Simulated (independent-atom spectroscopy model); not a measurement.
## X-ray reflectivity of B₄C / SnO₂ / InP

Model calculation of the specular X-ray reflectivity by Parratt recursion with Névot-Croce roughness and Henke factors; no beam divergence or background; θ is the grazing angle of incidence, not 2θ. Photon energy 8047.8 eV; layers from the top.

| layer | density (g/cm³) | thickness (nm) | roughness of its top (nm) |
| --- | --- | --- | --- |
| B₄C | 2.18 | 10.3 | 0.15 |
| SnO₂ | 6.77 | 4.86 | 0.3 |
| InP | 4.81 | substrate | 0.41 |

(θ (°), log₁₀ R): (0.100, 0.00), (0.150, -0.01), (0.200, -0.01), (0.250, -0.04), (0.300, -0.31), (0.350, -1.00), (0.400, -1.13), (0.450, -1.18), (0.500, -1.33), (0.550, -1.60), (0.600, -2.01), (0.650, -2.50), (0.700, -2.72), (0.750, -2.66), (0.800, -2.67), (0.850, -2.80), (0.900, -3.02), (0.950, -3.27), (1.000, -3.52), (1.050, -3.84), (1.100, -4.35), (1.150, -4.24), (1.200, -3.73), (1.250, -3.46), (1.300, -3.38), (1.350, -3.44), (1.400, -3.65), (1.450, -4.03), (1.500, -4.50), (1.550, -4.45), (1.600, -4.19), (1.650, -4.10), (1.700, -4.14), (1.750, -4.29), (1.800, -4.51), (1.850, -4.79), (1.900, -5.20), (1.950, -6.10), (2.000, -5.64), (2.050, -4.94), (2.100, -4.62), (2.150, -4.50), (2.200, -4.53), (2.250, -4.71), (2.300, -5.09), (2.350, -5.74), (2.400, -5.68), (2.450, -5.22), (2.500, -5.03), (2.550, -5.00), (2.600, -5.10), (2.650, -5.30), (2.700, -5.61), (2.750, -6.10), (2.800, -7.36), (2.850, -6.52), (2.900, -5.83), (2.950, -5.52), (3.000, -5.38), (3.050, -5.40)

The reflectivity stays below one half from 0.3° on. Away from its ends the grid shows 6 minima deeper than 0.02 in log₁₀ R, and log₁₀ R is -5.4 at 3.05°.
